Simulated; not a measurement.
# What a trial cell of ScH3 relaxes into

These are results of DFT PBE, scalar-relativistic, plane waves, PAW, not measurements. Cutoff 420 eV, Gaussian smearing, Γ-centred meshes. Cell and atoms relax first on a coarse mesh, the cell is then made exact in the group found at 0.06 to 0.08 Å, and last on a converged mesh; the steps can't lower the symmetry of their start. No spin polarisation.

The cell of ScH3 is invented: random cell by space group and Wyckoff sites (C2, No. 5). The dimensions are guesses.

```yaml
crystal:
  lattice:
    - [2.01464, -2.52170, 0.00000]
    - [2.01464, 2.52170, 0.00000]
    - [-1.08428, 0.00000, 4.42239]
  atoms:
    - { symbol: Sc, position: [0.87199, 0.12801, 0.50000] }
    - { symbol: H, position: [0.54451, 0.45549, 0.50000] }
    - { symbol: H, position: [0.59576, 0.43426, 0.80066] }
    - { symbol: H, position: [0.56574, 0.40424, 0.19934] }
```

The zero of energy is the elements' standard structures at the same level (H₂ as a molecule); no fitted shifts are applied.

Question: Where does the relaxation end?

Answer: The symmetry goes from C2 (No. 5) to Fmm2 (No. 42). The volume per atom shrinks by 31.3 %, from 11.2 to 7.7 Å³. The shortest distance goes from 1.37 Å (H–H) to 1.92 Å (Sc–H). The end is written in a standard setting, so origin, axes and order of atoms can differ from the start's. Conventional cell: a = 3.337 Å, b = 5.932 Å, c = 6.241 Å. Around Sc lie 9 H at 1.92–2.07 Å; H on a site of symmetry mm2 has 1 Sc at 1.92 Å, 2 H at 2.05 Å, 2 Sc at 2.05 Å and 6 H at 2.34–2.38 Å; H on a site of symmetry m has 4 H at 1.95–2.05 Å, 3 Sc at 2.03–2.07 Å and 3 H at 2.34–2.38 Å.

```yaml
crystal:
  lattice:
    - [0.00000, 2.96611, 3.12027]
    - [1.66862, 0.00000, 3.12027]
    - [1.66862, 2.96611, 0.00000]
  atoms:
    - { symbol: Sc, position: [0.76961, 0.76961, 0.23039] }
    - { symbol: H, position: [0.46156, 0.46156, 0.53844] }
    - { symbol: H, position: [0.33896, 0.00786, 0.99214] }
    - { symbol: H, position: [0.00786, 0.33896, 0.66104] }
```

Question: Give its energy and gap.

Answer: The energy over the elements is −0.41 eV/atom and the gap on the 14×14×14 mesh of the 4-atom cell is 0 eV (a metal).

The last run used Gaussian smearing of 0.10 eV. With hydrogen, zero-point motion can shift formation energies by some tens of meV/atom. Symmetry constrained the relaxation, so the result can be a saddle point. Another cell of the same search, in P6_3/mmc, lies 108 meV/atom lower, so this cell isn't the stable form at this level.

Cost: 5 of the runs behind this (inputs of 4 to 8 atoms; 1 unconverged or failed) lasted 3.1 to 38 s of wall time each (median 11 s), on one thread of AMD EPYC 9R45 (Zen 5). Of these: PBE single point (4 atoms), 3.1 s; PBE cell relaxation (3 runs, 4 to 8 atoms), 6 to 38 s each. Launch command: `dft run input.yaml --threads 1 --pin off --max-ram 2560MiB --backend cpu --events-out ev --progress --plain --runs-dir out`. Each time covers all that its run computed. The hosts were shared, so the times are rough. The program was a development build.
